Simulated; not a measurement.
### Question
FeS2 in space group Pa-3 (No. 205; Fe on 4a, S on 8c) is relaxed with r²SCAN (plane waves, PAW). What lattice parameters of the conventional cell result?

### Answer
a = 5.403 Å.

### Question
Give the free coordinates with the occupied sites.

### Answer
In one choice of origin and axes:

```tsv
atom	site	symmetry	x	y	z
Fe	4a	.-3.	0.0000	0.0000	0.0000
S	8c	.3.	0.3850	0.3850	0.3850
```

### Question
Is it a metal or does it have a gap at this level?

### Answer
A gap of 0.91 eV, indirect.

The r²SCAN relaxation kept the symmetry of its start. The workflow began spin-polarised and lost its moments.

Potentials: the later of the program's two PAW sets.
